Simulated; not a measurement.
A starting guess for BeS:

```
CELL_PARAMETERS angstrom
      0.00000     2.39895     2.39895
      2.39895     0.00000     2.39895
      2.39895     2.39895     0.00000
ATOMIC_POSITIONS crystal
  S  0.75000 0.75000 0.75000
  Be 0.00000 0.00000 0.00000
```

What pressure does the unnamed program at the PBE level (PAW) find here?

4.9 GPa.

Cell and atoms are relaxed under the start's symmetry. What changes?

The volume grows by 5.0 % and the energy changes by -10 meV/atom; space group F-43m. Structure at the end of this first relaxation, on a 9×9×9 k-mesh:
```
CELL_PARAMETERS angstrom
      0.00000     2.43797     2.43797
      2.43797     0.00000     2.43797
      2.43797     2.43797     0.00000
ATOMIC_POSITIONS crystal
  S  0.75000 0.75000 0.75000
  Be 0.00000 0.00000 0.00000
```

Symmetry was held in the PBE relaxation.

Potentials: the later of the program's two PAW sets.
